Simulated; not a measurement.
**MnV: what changed settings do**

The reference input for the program (plane-wave DFT with PAW):

```yaml
crystal:
  lattice:
    - [2.9, 0.0, 0.0]
    - [0.0, 2.9, 0.0]
    - [0.0, 0.0, 2.9]
  atoms:
    - { symbol: Mn, position: [0.0, 0.0, 0.0], spin: 4.0 }
    - { symbol: V, position: [0.5, 0.5, 0.5], spin: 2.0 }
basis:
  ecutwfc: 420
kpoints:
  mp_grid: { grid: [6, 6, 6] }
hamiltonian:
  xc: pbe
scf:
  occupations: { method: gaussian, width: 0.1 }
  lower_state_search: "off"
output:
  forces: true
  stress: true
  eigenvalues: true
  populations: true
magnetization:
  spin_polarized: true
```

Command:

```bash
dft run input.yaml --threads 1 --pin off --max-ram 1331MiB --backend cpu --events-out ev --progress --plain --runs-dir out
```

The run converges in 25 SCF iterations on 20 irreducible k-points: pressure -6.48 GPa, no gap, cell moment 0.00 μB. It warns that the count of filled bands differs between k-points; that the starting moments were lost.

These settings were drawn at random to show what each does; none of the numbers is a converged property of the crystal. Each trial's input is given as a difference from the reference's; energies are extrapolated to zero smearing where there is one, and pressure is positive in compression. Charged cells sit in a uniform background, and their pressures hang on that convention.

Trial 1 (volume scaled):

```diff
 crystal:
   lattice:
-    - [2.9, 0.0, 0.0]
-    - [0.0, 2.9, 0.0]
-    - [0.0, 0.0, 2.9]
+    - [2.7209758069, 0.0, 0.0]
+    - [0.0, 2.7209758069, 0.0]
+    - [0.0, 0.0, 2.7209758069]
   atoms:
-    - { symbol: Mn, position: [0.0, 0.0, 0.0], spin: 4.0 }
-    - { symbol: V, position: [0.5, 0.5, 0.5], spin: 2.0 }
+    - { symbol: Mn, position: [0.0, 0.0, 0.0] }
+    - { symbol: V, position: [0.5, 0.5, 0.5] }
 hamiltonian:
+  dispersion: none
 scf:
-  lower_state_search: "off"
 output:
-  populations: true
-magnetization:
-  spin_polarized: true
```

The run converges in 6 SCF iterations on 20 irreducible k-points: pressure 55.14 GPa, no gap.

Trial 2:

```diff
 crystal:
   atoms:
-    - { symbol: Mn, position: [0.0, 0.0, 0.0], spin: 4.0 }
-    - { symbol: V, position: [0.5, 0.5, 0.5], spin: 2.0 }
+    - { symbol: Mn, position: [0.0, 0.0, 0.0] }
+    - { symbol: V, position: [0.5, 0.5, 0.5] }
 basis:
-  ecutwfc: 420
+  ecutwfc: 530
 scf:
-  lower_state_search: "off"
 output:
-  populations: true
-magnetization:
-  spin_polarized: true
```

The run converges in 6 SCF iterations on 20 irreducible k-points: energy 1.79 meV per atom below the reference, pressure -6.52 GPa, no gap.

Trial 3:

```diff
 crystal:
   atoms:
-    - { symbol: Mn, position: [0.0, 0.0, 0.0], spin: 4.0 }
-    - { symbol: V, position: [0.5, 0.5, 0.5], spin: 2.0 }
+    - { symbol: Mn, position: [0.0, 0.0, 0.0] }
+    - { symbol: V, position: [0.5, 0.5, 0.5] }
 hamiltonian:
-  xc: pbe
+  xc: blyp
 scf:
-  occupations: { method: gaussian, width: 0.1 }
-  lower_state_search: "off"
+  occupations: { method: tetrahedron }
+  n_extra_bands: 3
 output:
-  forces: true
+  forces: false
-  populations: true
-magnetization:
-  spin_polarized: true
```

The run converges in 9 SCF iterations on 20 irreducible k-points: pressure 1.23 GPa, no gap. It warns that the printed bands weren't solved further after the SCF; that forces and stress under tetrahedra may miss the energy's slope.

Trial 4:

```diff
 crystal:
   atoms:
-    - { symbol: Mn, position: [0.0, 0.0, 0.0], spin: 4.0 }
-    - { symbol: V, position: [0.5, 0.5, 0.5], spin: 2.0 }
+    - { symbol: Mn, position: [0.0, 0.0, 0.0], spin: -4.0 }
+    - { symbol: V, position: [0.5, 0.5, 0.5], spin: 4.0 }
 basis:
-  ecutwfc: 420
+  ecutwfc: "23 Ry"
 kpoints:
-  mp_grid: { grid: [6, 6, 6] }
+  mp_grid: { grid: [1, 1, 1], shift: [0, 0, 0.5] }
 hamiltonian:
+  hubbard: { sites: [{ species: Mn, l: d, u_eff: 4.5 }] }
 scf:
+  convergence: { dr2_threshold: "1e-2 eV" }
+  max_iter: 65
```

The run converges in 10 SCF iterations on 1 irreducible k-point: pressure 118 GPa, gap on the sampled k-points 0.94 eV (the reference is a metal, so it comes from the sampling or the changed settings), cell moment -2.00 μB. Under a U the state reached may not be the lowest.

Trial 5:

```diff
 crystal:
   atoms:
-    - { symbol: Mn, position: [0.0, 0.0, 0.0], spin: 4.0 }
-    - { symbol: V, position: [0.5, 0.5, 0.5], spin: 2.0 }
+    - { symbol: Mn, position: [0.0, 0.0, 0.0] }
+    - { symbol: V, position: [0.5, 0.5, 0.5] }
-basis:
-  ecutwfc: 420
+basis: {}
 scf:
-  lower_state_search: "off"
 output:
-  populations: true
+  efg: {}
 magnetization:
+  initial_magnetization: 4.0
```

The run converges in 14 SCF iterations on 20 irreducible k-points: the reference's energy to 0.01 meV per atom, pressure -6.48 GPa, no gap, cell moment 0.00 μB. It warns that the count of filled bands differs between k-points; that the starting moments were lost.

Trial 6 (one atom moved):

```diff
 crystal:
   atoms:
-    - { symbol: Mn, position: [0.0, 0.0, 0.0], spin: 4.0 }
-    - { symbol: V, position: [0.5, 0.5, 0.5], spin: 2.0 }
+    - { symbol: Mn, position: [0.0, 0.0, 0.0] }
+    - { symbol: V, position: [0.5, 0.5, 0.6724137931] }
 basis:
+  ecutrho_ratio: 2
 scf:
-  lower_state_search: "off"
+  max_iter: 57
 output:
-  populations: true
-magnetization:
-  spin_polarized: true
```

The run converges in 7 SCF iterations on 40 irreducible k-points: energy 343 meV per atom above the reference, pressure 8.32 GPa, largest force 2.674 eV/Å, no gap. It warns that the density cutoff lies under the recommended one.

Trial 7:

```diff
 crystal:
   atoms:
-    - { symbol: Mn, position: [0.0, 0.0, 0.0], spin: 4.0 }
-    - { symbol: V, position: [0.5, 0.5, 0.5], spin: 2.0 }
+    - { symbol: Mn, position: [0.0, 0.0, 0.0] }
+    - { symbol: V, position: [0.5, 0.5, 0.5] }
 basis:
+  xc_grid: 3
 kpoints:
-  mp_grid: { grid: [6, 6, 6] }
+  mp_grid: { grid: [2, 2, 2] }
 hamiltonian:
-  xc: pbe
+  xc: lda
 scf:
-  occupations: { method: gaussian, width: 0.1 }
-  lower_state_search: "off"
+  occupations: { method: tetrahedron_uncorrected }
+  mixing: { algorithm: broyden, ndim: 12, preconditioner: none }
+  initial_density: { chi_scale: 0, normalization: atom }
+  eigensolver: { kind: davidson }
+  max_iter: 79
 output:
-  populations: true
-magnetization:
-  spin_polarized: true
```

The run converges in 11 SCF iterations on 4 irreducible k-points: pressure -5.63 GPa, no gap. It warns that the printed bands weren't solved further after the SCF.

Trial 8:

```diff
 crystal:
   atoms:
-    - { symbol: Mn, position: [0.0, 0.0, 0.0], spin: 4.0 }
-    - { symbol: V, position: [0.5, 0.5, 0.5], spin: 2.0 }
+    - { symbol: Mn, position: [0.0, 0.0, 0.0] }
+    - { symbol: V, position: [0.5, 0.5, 0.5] }
 basis:
-  ecutwfc: 420
+  ecutwfc: "12 Ha"
 hamiltonian:
-  xc: pbe
+  xc: lda
+  dispersion: d3bj
 scf:
-  lower_state_search: "off"
 output:
-  populations: true
+accuracy: high
 magnetization:
+  initial_magnetization: 4.0
```

The run converges in 15 SCF iterations on 20 irreducible k-points: pressure -28.72 GPa, no gap, cell moment 0.00 μB. It warns that the cutoff lies under the recommended one, 420 eV for these potentials; that the dispersion damping is borrowed from another functional; that the count of filled bands differs between k-points; that the starting moments were lost.

Trial 9:

```diff
 crystal:
   atoms:
-    - { symbol: Mn, position: [0.0, 0.0, 0.0], spin: 4.0 }
-    - { symbol: V, position: [0.5, 0.5, 0.5], spin: 2.0 }
+    - { symbol: Mn, position: [0.0, 0.0, 0.0] }
+    - { symbol: V, position: [0.5, 0.5, 0.5] }
+total_charge: -0.1
 hamiltonian:
+  hubbard: { sites: [{ species: V, l: d, u: 4.6, j: 0.78 }] }
+  dispersion: d3bj
 scf:
-  lower_state_search: "off"
 output:
-  populations: true
-magnetization:
-  spin_polarized: true
```

The run converges in 13 SCF iterations on 20 irreducible k-points: pressure -15.86 GPa (with the neutralising background of the charged cell), no gap. It warns that the count of filled bands differs between k-points.

Trial 10 (volume scaled):

```diff
 crystal:
   lattice:
-    - [2.9, 0.0, 0.0]
-    - [0.0, 2.9, 0.0]
-    - [0.0, 0.0, 2.9]
+    - [2.9287147387, 0.0, 0.0]
+    - [0.0, 2.9287147387, 0.0]
+    - [0.0, 0.0, 2.9287147387]
   atoms:
-    - { symbol: Mn, position: [0.0, 0.0, 0.0], spin: 4.0 }
-    - { symbol: V, position: [0.5, 0.5, 0.5], spin: 2.0 }
+    - { symbol: Mn, position: [0.0, 0.0, 0.0] }
+    - { symbol: V, position: [0.5, 0.5, 0.5] }
 hamiltonian:
-  xc: pbe
+  xc: pbesol
+  dispersion: none
 scf:
-  occupations: { method: gaussian, width: 0.1 }
-  lower_state_search: "off"
+  occupations: { method: tetrahedron }
 output:
-  populations: true
+accuracy: medium
-magnetization:
-  spin_polarized: true
```

The run converges in 8 SCF iterations on 20 irreducible k-points: pressure -20.20 GPa, no gap. It warns that the printed bands weren't solved further after the SCF; that forces and stress under tetrahedra may miss the energy's slope.

Wall-clock times with 2 atoms in the input: LDA single point, 0.69 s; BLYP single point, 1.3 s; PBEsol single point, 1.4 s; PBE+U single point, 1.7 s; PBE single point (5 runs), 1.1 to 6.7 s each; PBE+D3(BJ)+U single point, 3 s; LDA+D3(BJ) single point, 3.5 s. They ran on one thread (processor not recorded). This isn't a like-for-like benchmark. The program was a development build.
